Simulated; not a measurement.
Task: Each is relaxed and computed with an electronic-structure code at the r²SCAN level (PAW). Which is the only metal?
A. Y5Ge3, P6_3/mcm (Y on 6g, Y on 4d, Ge on 6g)
B. BaAlGeH, P3m1 (Ba on 1b, Al on 1a, Ge on 1c, H on 1a)
C. AlCuGeSe4, I-4 (Al on 2c, Cu on 2a, Ge on 2b, Se on 8g)
D. SiGe, Pmma (Si on 2e, Ge on 2f)

Result: A, Y5Ge3, P6_3/mcm (Y on 6g, Y on 4d, Ge on 6g). Y5Ge3: metal; BaAlGeH: gap 1.02 eV (indirect); AlCuGeSe4: gap 1.34 eV (indirect); SiGe: gap 0.58 eV (indirect). Typed or built starts, not in the databases checked: SiGe, Pmma (Si on 2e, Ge on 2f). Standing as an ambient phase not checked: Y5Ge3, P6_3/mcm (Y on 6g, Y on 4d, Ge on 6g); BaAlGeH, P3m1 (Ba on 1b, Al on 1a, Ge on 1c, H on 1a); AlCuGeSe4, I-4 (Al on 2c, Cu on 2a, Ge on 2b, Se on 8g). All cells were relaxed under the symmetry of their starts (and spin orders); stability against distortions was not tested throughout. Rows with no word on spin ran without spin polarisation. Spin–orbit coupling is left out wherever it is not named.

Potentials: the later of the program's two PAW sets.
